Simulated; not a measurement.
Input:

Input:
```yaml
crystal:
  lattice:
    - [4.7798066208, 0.0, 0.0]
    - [-2.3899033104, 4.1394339588, 0.0]
    - [0.0, 0.0, 6.5541478183]
  atoms:
    - { symbol: Ta, position: [0.0, 0.5, 0.3333333333] }
    - { symbol: Ta, position: [0.5, 0.0, 0.0] }
    - { symbol: Ta, position: [0.5, 0.5, 0.6666666667] }
    - { symbol: Si, position: [0.8416713771, 0.6833427541, 0.0] }
    - { symbol: Si, position: [0.1583286229, 0.8416713771, 0.6666666667] }
    - { symbol: Si, position: [0.3166572459, 0.1583286229, 0.3333333333] }
    - { symbol: Si, position: [0.1583286229, 0.3166572459, 0.0] }
    - { symbol: Si, position: [0.8416713771, 0.1583286229, 0.6666666667] }
    - { symbol: Si, position: [0.6833427541, 0.8416713771, 0.3333333333] }
kpoints:
  mp_grid: { grid: [10, 10, 6] }
hamiltonian:
  xc: r2scan
  pseudopotentials: { kind: paw }
scf:
  occupations: { method: gaussian, width: 0.05 }
relax:
  f_tol: 0.01
  max_steps: 60
  cell: { stress_tol: 0.015 }
output: { eigenvalues: true }
```

Output (shortened):

```
Pseudopotential: Ta, paw, valence charge 13
Pseudopotential: Si, paw, valence charge 4
Functional definition: r2SCAN
Crystal: 9 atoms, lattice volume = 129.678 Å³
Basis set: ecut = 500 eV, 3269 PW (Γ), exchange–correlation on 144×144×192 points (64 copies of the dense FFT grid, shifted against one another)
Bands: 41, of which v1, the nominal top of the filled ones, is band 32 counted from 1 (31 counted from 0)
Symmetry: 12 space group operations
Space group: P6422 (ITA 181), of the structure as read, at distance tolerance 5.1e-5 Å
k-points: 56 of 600 (time reversal used)
SCF iter   1: F=—  HF=-33671.335818 eV  |F-HF|=—  |Δ(HF+E_count)|=         —  Δρ=8.24e-3  dr2=1.18e-1  dr2_τ=1.17e-1  ethr=1.77e-3  ⟨swp⟩=6.9  Hψ=10933  notcnv=0  defer=16
preconditioner: auto → Kerker (q_TF=auto, 2.419 Å⁻¹)
SCF iter   2: F=—  HF=-33671.490056 eV  |F-HF|=—  |Δ(HF+E_count)|=   1.54e-1  Δρ=4.43e-3  dr2=1.90e-2  dr2_τ=1.50e-3  ethr=1.88e-4  ⟨swp⟩=3.0  Hψ=4384  notcnv=0  defer=183
SCF iter   3: F=—  HF=-33671.496039 eV  |F-HF|=—  |Δ(HF+E_count)|=   5.98e-3  Δρ=1.66e-3  dr2=2.58e-3  dr2_τ=2.51e-4  ethr=3.02e-5  ⟨swp⟩=2.0  Hψ=3204  notcnv=0  defer=183
SCF iter   4: F=—  HF=-33671.496618 eV  |F-HF|=—  |Δ(HF+E_count)|=   5.80e-4  Δρ=1.96e-4  dr2=5.18e-5  dr2_τ=3.14e-6  ethr=4.10e-6  ⟨swp⟩=2.0  Hψ=3206  notcnv=0  defer=183
SCF iter   5: F=—  HF=-33671.496649 eV  |F-HF|=—  |Δ(HF+E_count)|=   3.02e-5  Δρ=4.19e-5  dr2=2.54e-6  dr2_τ=1.34e-7  ethr=8.22e-8  ⟨swp⟩=2.0  Hψ=3209  notcnv=0  defer=183
SCF iter   6: F=—  HF=-33671.496652 eV  |F-HF|=—  |Δ(HF+E_count)|=   3.30e-6  Δρ=1.23e-5  dr2=2.88e-7  dr2_τ=2.28e-8  ethr=4.04e-9  ⟨swp⟩=2.0  Hψ=3213  notcnv=0  defer=183
SCF iter   7: F=-33671.496652 eV  HF=-33671.496652 eV  |F-HF|=3.51e-9  |Δ(HF+E_count)|=   1.50e-7  Δρ=3.39e-6  dr2=1.67e-8  dr2_τ=1.04e-9  ethr=1.59e-10  ⟨swp⟩=12.1  Hψ=10900  notcnv=0
SCF 1 converged in 7 iterations: F = -33671.496652 eV  dr2 = 1.67e-8
relax step   1: F+E_penalty+E_count = -33671.49665206 eV  Δ(F+E_penalty+E_count) = +0.000e0 eV  max|allowed force component| = 1.715e-2 eV/Å  Δτ_max = 0.0000 Å  P = -0.003 GPa  Ω = 129.678 Å³  (7 SCF iters, dr2 threshold 1.00e-7 eV, accepted)
Crystal: 9 atoms, lattice volume = 129.707 Å³
iter 1 solved again at ethr=2.16e-8 eV; its pass at ethr=3.10e-3 eV (dr2=1.36e-5 eV) is discarded
SCF iter   1: F=—  HF=-33671.496697 eV  |F-HF|=—  |Δ(HF+E_count)|=         —  Δρ=7.66e-5  dr2=1.27e-5  dr2_τ=5.38e-6  ethr=2.16e-8  ⟨swp⟩=2.7  Hψ=10568  notcnv=0
preconditioner: auto → Kerker (q_TF=auto, 2.419 Å⁻¹)
SCF iter   2: F=—  HF=-33671.496705 eV  |F-HF|=—  |Δ(HF+E_count)|=   7.73e-6  Δρ=4.62e-5  dr2=3.78e-6  dr2_τ=8.94e-8  ethr=2.01e-8  ⟨swp⟩=2.0  Hψ=3387  notcnv=0
SCF iter   3: F=—  HF=-33671.496704 eV  |F-HF|=—  |Δ(HF+E_count)|=   3.12e-7  Δρ=1.17e-5  dr2=3.17e-7  dr2_τ=4.15e-8  ethr=6.01e-9  ⟨swp⟩=2.2  Hψ=3164  notcnv=0
SCF iter   4: F=-33671.496704 eV  HF=-33671.496704 eV  |F-HF|=8.37e-9  |Δ(HF+E_count)|=   8.23e-9  Δρ=2.77e-6  dr2=7.52e-9  dr2_τ=1.23e-10  ethr=2.92e-11  ⟨swp⟩=4.4  Hψ=10027  notcnv=0
SCF 2 converged in 4 iterations: F = -33671.496704 eV  dr2 = 7.52e-9
relax step   2: F+E_penalty+E_count = -33671.49670445 eV  Δ(F+E_penalty+E_count) = -5.239e-5 eV  max|allowed force component| = 1.685e-3 eV/Å  Δτ_max = 0.0013 Å  P = -0.043 GPa  Ω = 129.707 Å³  energy of the carried Pulay correction = -4.938e-6 eV  (4 SCF …
Crystal: 9 atoms, lattice volume = 129.676 Å³
iter 1 solved again at ethr=1.96e-9 eV; its pass at ethr=3.10e-3 eV (dr2=1.24e-6 eV) is discarded
SCF iter   1: F=—  HF=-33671.496711 eV  |F-HF|=—  |Δ(HF+E_count)|=         —  Δρ=2.20e-5  dr2=1.38e-6  dr2_τ=2.71e-6  ethr=1.96e-9  ⟨swp⟩=2.0  Hψ=10166  notcnv=0
preconditioner: auto → Kerker (q_TF=auto, 2.419 Å⁻¹)
SCF iter   2: F=—  HF=-33671.496714 eV  |F-HF|=—  |Δ(HF+E_count)|=   3.12e-6  Δρ=7.18e-6  dr2=5.84e-8  dr2_τ=2.78e-8  ethr=1.96e-9  ⟨swp⟩=2.3  Hψ=3831  notcnv=0
SCF iter   3: F=—  HF=-33671.496714 eV  |F-HF|=—  |Δ(HF+E_count)|=   2.21e-8  Δρ=3.81e-6  dr2=1.57e-8  dr2_τ=7.43e-10  ethr=8.28e-12  ⟨swp⟩=5.5  Hψ=8891  notcnv=0
SCF iter   4: F=-33671.496714 eV  HF=-33671.496714 eV  |F-HF|=2.91e-10  |Δ(HF+E_count)|=   5.01e-9  Δρ=6.09e-7  dr2=4.38e-10  dr2_τ=5.52e-11  ethr=8.28e-12  ⟨swp⟩=5.0  Hψ=7654  notcnv=0
SCF 3 converged in 4 iterations: F = -33671.496714 eV  dr2 = 4.38e-10
relax step   3: F+E_penalty+E_count = -33671.49671418 eV  Δ(F+E_penalty+E_count) = -9.731e-6 eV  max|allowed force component| = 7.960e-5 eV/Å  Δτ_max = 0.0001 Å  P = +0.003 GPa  Ω = 129.676 Å³  energy of the carried Pulay correction = +4.116e-7 eV  (4 SCF …
Crystal: 9 atoms, lattice volume = 129.676 Å³
iter 1 solved again at ethr=2.93e-7 eV; its pass at ethr=3.10e-3 eV (dr2=1.84e-4 eV) is discarded
SCF iter   1: F=—  HF=-33671.496706 eV  |F-HF|=—  |Δ(HF+E_count)|=         —  Δρ=6.22e-7  dr2=3.52e-10  dr2_τ=9.04e-11  ethr=2.93e-7  ⟨swp⟩=3.1  Hψ=16829  notcnv=0
preconditioner: auto → Kerker (q_TF=auto, 2.419 Å⁻¹)
SCF iter   2: F=—  HF=-33671.496714 eV  |F-HF|=—  |Δ(HF+E_count)|=   7.71e-6  Δρ=6.05e-7  dr2=4.69e-10  dr2_τ=4.13e-11  ethr=1.00e-12  ⟨swp⟩=4.0  Hψ=6908  notcnv=0
SCF iter   3: F=—  HF=-33671.496714 eV  |F-HF|=—  |Δ(HF+E_count)|=  8.00e-11  Δρ=4.40e-7  dr2=2.35e-10  dr2_τ=2.43e-12  ethr=1.00e-12  ⟨swp⟩=1.0  Hψ=2296  notcnv=0
SCF iter   4: F=—  HF=-33671.496714 eV  |F-HF|=—  |Δ(HF+E_count)|=  1.82e-10  Δρ=6.67e-8  dr2=8.13e-12  dr2_τ=1.53e-12  ethr=1.00e-12  ⟨swp⟩=2.2  Hψ=3224  notcnv=0
SCF iter   5: F=-33671.496714 eV  HF=-33671.496714 eV  |F-HF|=7.28e-12  |Δ(HF+E_count)|=  2.18e-11  Δρ=3.75e-8  dr2=2.01e-12  dr2_τ=1.57e-13  ethr=1.00e-12  ⟨swp⟩=7.7  Hψ=10220  notcnv=0
SCF 4 converged in 5 iterations: F = -33671.496714 eV  dr2 = 2.01e-12
relax step   4: F+E_penalty+E_count = -33671.49671378 eV  Δ(F+E_penalty+E_count) = +3.955e-7 eV  max|allowed force component| = 7.815e-5 eV/Å  Δτ_max = 0.0000 Å  P = +0.003 GPa  Ω = 129.676 Å³  stress off target by 5.36e-3 GPa  SCF on the basis re-selected at …
basis re-selected at this cell: Δ(F+E_penalty+E_count) = +3.955e-7 eV, ΔP =  0.000 GPa vs the last step
the relaxation is at rest under the 12 symmetry operations that the run kept from its start: a minimum is not shown …
SCF converged after 5 iterations
Stability not checked: this state was not tested for a lower state beside it, because too few of the mixer's solves of this state at the end of the SCF gave a …
Free energy (F): -33671.496714 eV
Harris-Foulkes:  -33671.496714 eV  (|F-HF|=7.28e-12)
Internal energy: -33671.494303 eV  (E = F + TS)
E sigma→0 (E₀):  -33671.495508 eV
Entropy (-TS):   -0.002411 eV (-0.268 meV/atom)
Fermi energy:    15.293595 eV
--- Per-component energies (eV) ---
  E_band       = -296.990112
  E_kinetic    = 1366.365107
  E_local      = -2326.594311  (includes V_loc(G=0)·N_el)
  E_nonlocal   = 190.633023
  E_hartree    = 894.252812
  E_xc         = -934.111491
  E_vxc        = -983.265971  (∫ρ·V_xc dr)
  E_paw        = -28387.240703  (= ΣΔE_a)
  E_vpaw       = -379.228702  (= ΣTr[D̂ρ^β])
  E_aug_tail   = 0.000264  (compensation charges beyond the density's cutoff)
  E_vtau       = 46.594924  (kinetic-family band-sum trace: ∫τ·v_τ [+ j·A + Jᵃ·Aᵃ] dr)
  E_ewald      = -4472.071564
  E_core_change = -2.727439  (= ΣΔE_core)
  E_smearing   = -0.002411  (= −TS)
  E_closure    = 0.000000  (closes the sum)
  Σ components = -33671.496714   (vs F -33671.496714, Δ=0.00e0)
  [band-id]    e_kinetic+e_local+e_nonlocal+2·e_hartree+e_vxc+e_vpaw+e_augmentation_tail+e_vtau = -296.990043   (vs E_band -296.990112, Δ=6.86e-5)
--- Forces (eV/Å), atoms counted from 1 ---
  atom   1  Ta     0.00000000     0.00000000     0.00000000
  atom   2  Ta     0.00000000     0.00000000     0.00000000
  atom   3  Ta     0.00000000     0.00000000     0.00000000
  atom   4  Si     0.00000000    -0.00007815     0.00000000
  atom   5  Si     0.00006768    -0.00003907     0.00000000
  atom   6  Si     0.00006768     0.00003907     0.00000000
  atom   7  Si     0.00000000     0.00007815     0.00000000
  atom   8  Si    -0.00006768     0.00003907     0.00000000
  atom   9  Si    -0.00006768    -0.00003907     0.00000000
  max |Σ_I F_I| component: 6.32e-17 eV/Å
--- Stress (GPa, compression-positive) ---
        0.005358       0.000000       0.000000
        0.000000       0.005358       0.000000
        0.000000       0.000000      -0.001076
  P = ⅓ Tr σ = 0.0032 GPa (0.032 kbar)
--- Band table (eV; the first three rows and the last of 56) ---
  k-point 0: bands = ["-54.2471", "-54.2295", "-54.2295", "-20.3034", "-20.2984", "-20.2984", "-20.2328", "-20.2328", "-20.1254", "-20.1225", "-20.1185", "-20.1185", "1.0732", "4.6090", "4.6090", "8.2586", "9.0224", "9.0224", "9.0429", "9.0429", "10.2405", …
  k-point 1: bands = ["-54.2464", "-54.2333", "-54.2265", "-20.3262", "-20.2983", "-20.2629", "-20.2368", "-20.2335", "-20.1353", "-20.1303", "-20.1275", "-20.1000", "1.1888", "3.6699", "5.5528", "8.3564", "8.7391", "8.9429", "9.3542", "9.4222", "10.2021", …
  k-point 2: bands = ["-54.2444", "-54.2374", "-54.2244", "-20.3439", "-20.2841", "-20.2445", "-20.2407", "-20.2235", "-20.1522", "-20.1425", "-20.1331", "-20.0866", "1.5297", "2.8067", "6.4165", "8.5516", "8.6356", "9.0619", "9.0837", "9.6710", "10.0945", …
  k-point 55: bands = ["-54.2411", "-54.2336", "-54.2314", "-20.3479", "-20.3186", "-20.3180", "-20.2169", "-20.2010", "-20.1547", "-20.1169", "-20.1153", "-20.0918", "4.0325", "4.0699", "4.8562", "5.7219", "5.8411", "6.9796", "9.6021", "9.7859", "10.4177", …
--- Relaxed structure (3 steps of the walk, 3 accepted, 1 SCFs on fresh bases) ---
  F+E_penalty+E_count = -33671.49671378 eV   max|allowed force component| = 7.815e-5 eV/Å   (the final SCF, on the basis selected at the relaxed cell)
  cell:  # Å, volume = 129.6760 Å³
    - [4.779866467087851, 0.0, 0.0]
    - [-2.3899332335439256, 4.139485787195455, 0.0]
    - [0.0, 0.0, 6.553862790961208]
  atoms:
    - { symbol: Ta, position: [5.5510889326467873e-17, 0.5000000000000001, 0.33333333333333337] }
    - { symbol: Ta, position: [0.5, 0.0, 0.0] }
    - { symbol: Ta, position: [0.5, 0.5000000000000001, 0.6666666666666667] }
    - { symbol: Si, position: [0.8418169692457083, 0.6836339384914167, 0.0] }
    - { symbol: Si, position: [0.15818303075429163, 0.8418169692457084, 0.6666666666666667] }
    - { symbol: Si, position: [0.3163660615085833, 0.15818303075429166, 0.33333333333333337] }
    - { symbol: Si, position: [0.15818303075429166, 0.3163660615085833, 0.0] }
    - { symbol: Si, position: [0.8418169692457084, 0.15818303075429166, 0.6666666666666667] }
    - { symbol: Si, position: [0.6836339384914167, 0.8418169692457084, 0.33333333333333337] }
```

Cost: about 5 core-minutes (a rough figure) on shared cores.

Space group P6_422. The workflow started from a Materials Project entry (that database holds measured and hypothetical structures alike); the Crystallography Open Database files this formula in space group No. 181, but the cells were not matched. Its standing as an ambient phase is unchecked. Symmetry was held in the r²SCAN relaxation; its stability against distortions is not shown here. The run is not spin-polarised. Scalar-relativistic: spin–orbit coupling is off unless named, which matters more the heavier the elements.

Potentials: the later of the program's two PAW sets.

The program is a plane-wave DFT code.
